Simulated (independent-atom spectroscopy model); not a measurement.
## X-ray reflectivity of Ti / ZrN / Cu / TiSi₂ / GaAs

Calculated: specular X-ray reflectivity by Parratt recursion with Névot-Croce roughness and Henke factors; no beam divergence or background; θ is the grazing angle of incidence, not 2θ. Photon energy 8047.8 eV; layers from the top.

```
layer  density (g/cm³)  thickness (nm)  roughness of its top (nm)
   Ti              4.1            41.7                       0.63
  ZrN             6.72            2.67                       0.45
   Cu             8.13            1.97                       0.66
TiSi₂             3.91            33.4                       0.34
 GaAs             5.32       substrate                       0.74
```

```
θ (°)  log₁₀ R
 0.06    -0.02
 0.07    -0.02
 0.08    -0.02
 0.09    -0.02
  0.1    -0.03
 0.11    -0.03
 0.12    -0.03
 0.13    -0.04
 0.14    -0.04
 0.15    -0.05
 0.16    -0.05
 0.17    -0.06
 0.18    -0.06
 0.19    -0.07
  0.2    -0.07
 0.21    -0.08
 0.22    -0.09
 0.23    -0.10
 0.24    -0.12
 0.25    -0.14
 0.26    -0.16
 0.27    -0.21
 0.28    -0.31
 0.29    -0.51
  0.3    -0.67
 0.31    -0.59
 0.32    -0.83
 0.33    -1.21
 0.34    -1.53
 0.35    -1.07
 0.36    -0.87
 0.37    -0.96
 0.38    -1.30
 0.39    -2.03
  0.4    -2.37
 0.41    -1.67
 0.42    -1.32
 0.43    -1.19
 0.44    -1.23
 0.45    -1.48
 0.46    -2.06
 0.47    -4.67
 0.48    -2.23
 0.49    -1.79
  0.5    -1.60
 0.51    -1.53
 0.52    -1.57
 0.53    -1.75
 0.54    -2.15
 0.55    -3.10
```

The reflectivity stays below one half from 0.28° on. Away from its ends the grid shows 4 minima deeper than 0.02 in log₁₀ R, and log₁₀ R is -3.1 at 0.55°.
